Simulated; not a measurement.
Input:

WO3 (ReO3 type, Pm-3m), a = 3.7833 Å, b = 3.7833 Å, c = 3.7833 Å, α = 90.00°, β = 90.00°, γ = 90.00°.

This is the HSE06-relaxed structure.

### Question
All from plane-wave PAW HSE06, unless another level is named. Predict the smallest direct gap on the standard path.

### Answer
2.85 eV.

### Question
Next, the gap with spin–orbit coupling?

### Answer
1.56 eV (at the special points and the edges found without it).

### Question
Next, the band gap?

### Answer
1.75 eV (indirect).

### Question
Predict the conduction-band minimum.

### Answer
at Γ.

### Question
Next, the valence-band maximum?

### Answer
at R.

The workflow started from a Materials Project entry (that database holds measured and hypothetical structures alike); the Crystallography Open Database copy checked does not list it. COD files the formula under space group No. 2, 14, 62, 129, 130, 191. Its standing as an ambient phase is unchecked. The cell was relaxed with HSE06 under the symmetry of its start; whether a distortion lowers the energy is not shown. No spin polarisation was allowed. The hybrid was solved on a coarse mesh, the path and, where they were found, the r²SCAN edge points; its band edges are the extreme levels among these. Spin–orbit coupling is left out wherever it is not named.

Potentials: the earlier of the program's two PAW sets. The files were generated under PBE; for other functionals the program regenerates the frozen cores, and for LDA and PBEsol the local potential too.
